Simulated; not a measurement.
Below is a relaxed structure of Ta3Ru. The cell was found from a structure generator's guess, not taken from experiment.

All numbers below come from DFT PBE, scalar-relativistic, plane waves, PAW. Cutoff 420 eV, Γ-centred mesh, Gaussian smearing, no spin polarisation.

```yaml
crystal:
  lattice:
    - [3.22040, 0.00000, 0.00000]
    - [0.00000, 3.22040, 0.00000]
    - [0.00000, 0.00000, 6.57991]
  atoms:
    - { symbol: Ta, position: [0.50000, 0.50000, 0.24267] }
    - { symbol: Ta, position: [0.00000, 0.00000, 0.50000] }
    - { symbol: Ta, position: [0.50000, 0.50000, 0.75733] }
    - { symbol: Ru, position: [0.00000, 0.00000, 0.00000] }
```

Energies over the elements count from the elements' standard structures at the same level, with no fitted energy shifts.

Task: Find its symmetry and describe it.

Result: P4/mmm (No. 123), with Ta and Ru ordered on bcc sites. Conventional cell: a = 3.220 Å, c = 6.580 Å. Ta on a site of symmetry 4mm has 4 Ru at 2.78 Å, 4 Ta at 2.84 Å and 6 Ta at 3.19–3.39 Å; Ta on a site of symmetry 4/mmm is surrounded by 8 Ta at 2.84 Å, 4 Ta at 3.22 Å and 2 Ru at 3.29 Å; Ru has 8 Ta at 2.78 Å, 4 Ru at 3.22 Å and 2 Ta at 3.29 Å.

Task: What is its formation energy per atom?

Result: −0.27 eV/atom. Whether it is stable depends on the other phases of the system, which aren't compared here.

Task: Is it a metal?

Result: Yes, bands cross the Fermi level on the 14×14×8 mesh.

The last run used a 14×14×8 mesh (in the run's order of axes) for its 4-atom cell and Gaussian smearing of 0.10 eV. These runs have no spin–orbit coupling, which can matter for Ta. Symmetry constrained the relaxation, so the result can be a saddle point.

Wall time of the runs with 4 atoms in the input, where recorded: PBE single point (2 runs), 3.2 to 15 s each; PBE cell relaxation (2 runs), 24 to 55 s each. They ran on one thread of Intel Xeon at 2.7 GHz. Launch command: `dft run input.yaml --threads 1 --pin off --max-ram 2560MiB --backend cpu --events-out ev --progress --plain --runs-dir out`. Each time covers all that its run computed. The hosts were shared, so the times are rough. The program was a development build.
